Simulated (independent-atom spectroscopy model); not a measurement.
# ZrCrCo: ion backscattering

Material: ZrCrCo, density 7.723 g/cm³ (from a DFT-relaxed cell). Simulated ion backscattering from a thin film (Rutherford cross sections with L'Ecuyer screening, mean atomic weights, no energy loss or resonances); ideal resolution, and atoms about as light as the ion give no peak.

Conditions: 2.3 MeV ⁴He ions, scattering angle 150°.

```
energy (keV)  assignment  relative intensity  kinematic factor  cross section (b/sr)
        1725          Cr                35.9            0.7498                 0.640
        1784          Co                45.5            0.7758                 0.811
        1952          Zr               100.0            0.8489                  1.78
```

**Question.** How do the shares of the listed intensity compare with the atomic fractions?

**Answer.** Zr: 55.2 % of the intensity, 33.3 % of the atoms; Co: 25.1 % of the intensity, 33.3 % of the atoms; Cr: 19.8 % of the intensity, 33.3 % of the atoms. The Rutherford cross section grows roughly as Z².
